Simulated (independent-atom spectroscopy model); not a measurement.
Model calculation of the angle-resolved photoelectron peak ratio of a uniform film on a substrate, with effective attenuation lengths from TPP-2M inelastic mean free paths (nominal band gaps) corrected for elastic scattering by the single-scattering albedo, Dirac-Hartree-Slater cross sections, magic-angle geometry in the dipole approximation. Angles are from the surface normal. Film V (5.78 g/cm³) on InP (4.81 g/cm³), photon energy 9251.7 eV, peaks V 1s (film) and In 2p3/2 (substrate).

Attenuation lengths: 5.01 nm for the film peak in the film, 7.00 nm for the substrate peak in the film and 8.48 nm in the substrate.

Q: The model is R = R∞·[1 − exp(−d/(L_f cos θ))]/exp(−d/(L_s cos θ)), with L_f and L_s the lengths of the film and substrate peaks in the film, and R∞ = 2.110 the ratio of the two bulk signals. How thick is the film?

```
emission angle (°)  film/substrate ratio
                 0                  1.40
                10                  1.43
                20                  1.51
                30                  1.66
                40                  1.92
                45                  2.12
                50                  2.39
                55                  2.76
```

A: d = 2.9 nm. At normal emission 1 − exp(−d/L_f) = 0.439 and exp(−d/L_s) = 0.661, which gives R ≈ 1.40.
